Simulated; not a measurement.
## LaBi₂Au, a known structure type with other elements, at an estimated volume

```xyz
8
Lattice="4.6820 0.0000 0.0000 0.0000 4.6820 0.0000 0.0000 0.0000 9.9230" Properties=species:S:1:pos:R:3 pbc="T T T"
Bi    1.1705    1.1705    8.0902
Bi    3.5115    3.5115    1.8328
La    3.5115    3.5115    7.5762
La    1.1705    1.1705    2.3468
Bi    3.5115    1.1705    4.9615
Bi    1.1705    3.5115    4.9615
Au    3.5115    1.1705    0.0000
Au    1.1705    3.5115    0.0000
```

The numbers come from plane-wave PAW DFT: PBE, no spin polarisation, 420 eV, 7×7×4 Γ-centred k points, fermi-dirac occupations (width 0.1 eV). Nothing was relaxed.

**Charges.** Bader charges in e: La +1.37, Bi -0.48 to -0.16, Au -0.74. In the mean La gives up most and Au takes most.
**Formation energy.** -0.65 eV an atom against the elements' usual phases (free molecules for gases, crystals otherwise, with no correction for O₂ or N₂), so it is bound against them; other compounds may still compete. Relaxing would lower it.
**Forces.** The largest is on Bi1 (and as large on other atoms): 0.22 eV/Å, components (0.00, 0.00, -0.22). It makes 128° with the line to a nearest neighbour, Au7 at 2.97 Å.
**Electronic structure.** It is a metal, with about 2.6 states/eV a cell as the mean within 0.25 eV of the Fermi level, mostly Bi p (53 %) and La d (20 %).
**Stress.** The pressure is 3.2 GPa (compression positive), so with the atoms held at these fractions the cell would first expand.

Origin: a known structure type with other elements, at an estimated volume, so it need not be a known compound. Caveats: f levels without a U or exact exchange are poorly placed.

Time and hardware: the run behind this (8 atoms in its input) took 60 s of wall time on one thread (processor not recorded). The program was a development build.
